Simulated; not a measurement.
**Data sheet: LiOsO$_{3}$ (DFT)**

LiOsO3:
```
LiOsO3
1.0
    2.51835     1.45397     4.40848
   -2.51835     1.45397     4.40848
    0.00000    -2.90794     4.40848
Li Os O
2 2 6
Cartesian
  0.00000   0.00000   9.46673
  0.00000   0.00000   2.85399
  0.00000   0.00000   6.60980
  0.00000   0.00000  13.22253
  0.65028  -1.46882   5.53971
  0.94690   1.29757   5.53971
 -1.59718   0.17125   5.53971
 -0.92117  -1.28272   7.74395
  1.57145  -0.15640   7.74395
 -0.65028   1.43911   7.74395
```
The run is spin-polarised; directions of the spins, atom by atom: 0 0 ↓ ↑ 0 0 0 0 0 0.

Space group R3c (No. 161); conventional cell a = b = 5.0367 Å, c = 13.2255 Å, α = β = 90.00°, γ = 120.00°.

Method: PBEsol in a plane-wave PAW code. The cell and atoms are relaxed at this level. Other levels are named where they apply.

**Cell and energy**

```yaml
volume_per_atom: 9.69 Å³
density: 8.41 g/cm³
Formation energy from the elements (no fitted shifts): -1.38 eV/atom
```

**Electronic structure**

```yaml
electronic_character: metallic (no gap)
Density of states at the Fermi level: 0.18 states/eV per atom (mean over ±0.08 eV)
```

**Magnetism**

```yaml
magnetic_order: antiferromagnetic
net_moment: 0.00 μB per atom
```

**Mechanics**

```yaml
Bulk modulus (Birch–Murnaghan fit): 166 GPa
Pressure derivative B′: 3.4
```

The first step of the workflow began from a Materials Project structure, measured or hypothetical; the Crystallography Open Database copy checked does not list it. Whether it is the stable phase at ambient conditions was not checked. The cell was relaxed with PBEsol under the symmetry of its start, as lowered by the spin order; its stability against distortions is not shown here. The final state is antiferromagnetic, chosen from 5 collinear starts compared on coarse meshes (ties went to the first, and starts can fall back to one state), not a proven ground state. Experiments find LiOsO3 to be a metal without long-range magnetic order, so the antiferromagnetism is a result of this level, not a measured property. No Hubbard U is applied. Point labels and valley counts follow the cell and symmetry of the run, lower than the named group. The references are the lowest solids computed at this level, not always the standard phases (solids in place of the gases). Scalar-relativistic: spin–orbit coupling is off unless named, which matters more the heavier the elements.

Potentials: the later of the program's two PAW sets.
